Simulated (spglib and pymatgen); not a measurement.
```cif
data_Be2
_chemical_formula_sum 'Be2'
_space_group_name_H-M_alt 'Im-3m'
_space_group_IT_number 229
_space_group_name_Hall '-I 4 2 3'
_cell_length_a 2.50624
_cell_length_b 2.50624
_cell_length_c 2.50624
_cell_angle_alpha 90.000
_cell_angle_beta 90.000
_cell_angle_gamma 90.000
loop_
_atom_site_label
_atom_site_type_symbol
_atom_site_symmetry_multiplicity
_atom_site_Wyckoff_symbol
_atom_site_fract_x
_atom_site_fract_y
_atom_site_fract_z
_atom_site_occupancy
Be1 Be 2 a 0.00000 0.00000 0.00000 1
```

### Question
Do the factor-group analysis of the Γ-point phonons.

### Answer
Point group m-3m, 1 atom in the primitive cell, 3 modes. Γ = T1u. Acoustic: T1u. IR active: none. Raman active: none. Silent: none. (Labels as in phonopy's character tables, standard setting.)

Coordinates from mp-20 of the Materials Project (computed, not measured). Worked out with spglib and pymatgen to 0.01 Å.
